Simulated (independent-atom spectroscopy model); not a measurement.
**Ion backscattering of Ba₂NdCu₃O₆**

Material: Ba₂NdCu₃O₆, density 6.263 g/cm³ (from a DFT-relaxed cell). Calculated for a thin film: kinematic factor at the mean atomic weight, Rutherford cross section in the laboratory frame with L'Ecuyer screening, area = atoms × cross section. Energy loss, isotope splitting and nuclear resonances are left out, resolution is ideal, and atoms about as light as the ion give no peak.

Input settings:

```yaml
task: "rbs"
elements: ["Ba", "Nd", "Cu", "O"]
counts: [2, 1, 3, 6]
density: 6.263   # g/cm^3
ion: "He"
ion_energy: 2.0   # MeV
scattering_angle: 170   # deg
```

Conditions: 2 MeV ⁴He ions, scattering angle 170°.

```tsv
energy (keV)	assignment	relative intensity	kinematic factor	cross section (b/sr)
725	O	5.5	0.3625	0.0741
1557	Cu	40.2	0.7785	1.09
1781	Ba	100.0	0.8907	4.08
1791	Nd	57.3	0.8957	4.67
```

Problem. How do the shares of the listed intensity compare with the atomic fractions?

Solution. Ba: 49.3 % of the intensity, 16.7 % of the atoms; Nd: 28.2 % of the intensity, 8.3 % of the atoms; Cu: 19.8 % of the intensity, 25.0 % of the atoms; O: 2.7 % of the intensity, 50.0 % of the atoms. The Rutherford cross section grows roughly as Z².
